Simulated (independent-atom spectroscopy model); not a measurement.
## X-ray fluorescence of Nd₂Fe₂Se₂O₃

Material: Nd₂Fe₂Se₂O₃, density 6.366 g/cm³ (from a DFT-relaxed cell). Calculated with the Sherman equation for a thick sample under monochromatic light: primary fluorescence only, ideal detector. Only a fixed set of main lines is modelled (Kα, Kβ; from Sc Lℓ, Lη, Lα, Lβ1-4,6,15, Lγ1-3; from Gd Mα and Mβ, which are rough), and Siegbahn partners within 80 eV are merged at their weighted mean. Lines under 1 keV or 0.3 % are left out.

Input settings:

```yaml
task: "xrf"
elements: ["Nd", "Fe", "Se", "O"]
counts: [2, 2, 2, 3]
density: 6.366   # g/cm^3
photon_energy: 17.479   # keV
incidence_angle: 90   # deg
take_off_angle: 30   # deg
```

Conditions: 17.479 keV photons, incidence 90°, take-off 30° from the surface.

| energy (keV) | assignment | relative intensity | depth (μm) |
| --- | --- | --- | --- |
| 5.228 | Nd Lα1,2 | 7.5 | 3.2 |
| 5.722 | Nd Lβ1 | 5.5 | 3.9 |
| 5.723 | Nd Lβ4 | 1.1 | 3.9 |
| 5.829 | Nd Lβ3 | 1.7 | 4.1 |
| 6.090 | Nd Lβ2,15 | 1.8 | 4.5 |
| 6.400 | Fe Kα1,2 | 11.0 | 2.7 |
| 6.604 | Nd Lγ1 | 0.68 | 2.9 |
| 6.894 | Nd Lγ2,3 | 0.41 | 2.5 |
| 7.058 | Fe Kβ1,3 | 1.5 | 2.7 |
| 11.208 | Se Kα1,2 | 100.0 | 5.7 |
| 12.494 | Se Kβ1,3 | 18.9 | 7.2 |
| 12.652 | Se Kβ2 | 1.1 | 7.3 |

The depth is the 1/e sampling depth of each line in this geometry.

No peak is listed for O: its lines are not excited, lie outside the range or fall under the cut.
